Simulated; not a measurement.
## Structure map: energy, volume and gap of polymorphs

Screening note. Relaxing one composition in several structure types shows which are competitive, which pressure would favour, and how volume and gap change with structure.

BBi, zinc blende serves as the reference. The reference is the lowest phase computed, which need not be the stable form in nature.

Data:

Methods, by column: energy: PBE, total energy at 0 K with the change to a 700 eV cutoff added (comparable within one formula alone); volume per atom: PBE, relaxed cell; gap: PBE; bulk modulus: PBE, equation-of-state fit.

The figures follow from the printed values by these rules: ΔE = E − E_ref; ΔV = V − V_ref; temperature scale ΔE/k_B = 11.605 K/meV × ΔE.

| crystal | E (eV/atom) | V (Å³/atom) | gap (eV) | B₀ (GPa) | ΔE (meV/atom) | ΔV (Å³/atom) | ΔE/k_B (K) |
|---|---|---|---|---|---|---|---|
| BBi, zinc blende, reference | −6275.439 | 21.04 | 0.16 | 72.7 | 0.0 | 0.00 | 0 |
| BBi, wurtzite | −6275.431 | 20.98 | 0.00 | 72.9 | 8.0 | −0.06 | 93 |
| BBi, cinnabar type, P6₂22 | −6275.150 | 19.63 | 0.00 | 73.4 | 289.0 | −1.41 | 3400 |
| BBi, rock salt | −6275.037 | 18.37 | 0.00 | 81.7 | 402.0 | −2.67 | 4700 |
| BBi, NiAs type | −6274.972 | 18.88 | 0.00 | 73.1 | 467.0 | −2.16 | 5400 |
| BBi, WC type, P-6m2 | −6274.872 | 19.32 | 0.00 | 69.7 | 567.0 | −1.72 | 6600 |
| BBi, litharge type, P4/nmm | −6274.758 | 20.21 | 0.00 | 46.6 | 681.0 | −0.83 | 7900 |
| BBi, CsCl type | −6274.650 | 18.86 | 0.00 | 71.6 | 789.0 | −2.18 | 9200 |

Started from generated or typed cells, with no claim that the phase is known: BBi, zinc blende; BBi, wurtzite; BBi, cinnabar type, P6₂22; BBi, rock salt; BBi, NiAs type; BBi, WC type, P-6m2; BBi, litharge type, P4/nmm; BBi, CsCl type. Cinnabar itself has the lower symmetry P3₁21 (or its mirror image P3₂21); the cell here has the higher symmetry P6₂22, with the atoms on special positions. Dynamically unstable, with imaginary phonons beyond 50i cm⁻¹ at the level named: BBi, WC type, P-6m2 (r²SCAN). No gap (0.00) means none at this level, which can close a small real gap. Spin–orbit coupling is left out unless named; in separate runs it moves the gap by BBi, zinc blende −0.21 eV (r²SCAN).

Worked example:

The steps for BBi, cinnabar type, P6₂22:

1. ΔE = 1000 × (−6275.150 − (−6275.439)) = 289.0 meV/atom
2. ΔV = 19.63 − 21.04 = −1.41 Å³/atom
3. ΔE/k_B: 11.605 × 289.0 = 3400 K

Result:

In order of ΔE, lowest first: BBi, zinc blende (0.0 ± 5.0), BBi, wurtzite (8.0 ± 5.0), BBi, cinnabar type, P6₂22 (289.0 ± 5.0), BBi, rock salt (402.0 ± 5.0), BBi, NiAs type (467.0 ± 5.0), BBi, WC type, P-6m2 (567.0 ± 5.0), BBi, litharge type, P4/nmm (681.0 ± 5.0), BBi, CsCl type (789.0 ± 5.0). The ± follows from allowances picked for this note (energy 0.004 eV/atom, 3 meV/atom on the figure itself), carried to first order and added in quadrature, each row's own inputs moving alone; ≈ joins neighbours closer than their two ± added in quadrature.

All seven other phases are denser than the reference, so favoured over it by pressure; with fixed volumes the enthalpies cross at P ≈ 0.1602 ΔE/|ΔV|, worked out here for four of them: BBi, rock salt 0.1602 × 402.0/2.67 = 24 GPa, BBi, cinnabar type, P6₂22 0.1602 × 289.0/1.41 = 33 GPa, BBi, NiAs type 0.1602 × 467.0/2.16 = 35 GPa, BBi, WC type, P-6m2 0.1602 × 567.0/1.72 = 53 GPa. Each is against the reference alone, so another phase may come first, and differences in compressibility move them.

Caveats:

Vibrational free energy is left out, and phases that were not computed could lie lower. Rows are a sample of the computed phases of this formula. Limits of the draw: a spread of over 30 meV/atom, none over 0.9 eV/atom above the reference, within 8 meV/atom of the lowest or within 3 meV/atom of a neighbour. As a rule kept out of such tables: 4f compounds, open-shell compounds run without a Hubbard term, cells close to a higher symmetry, and runs set to a pressure or over 12 % in volume from the crystal's fullest run.
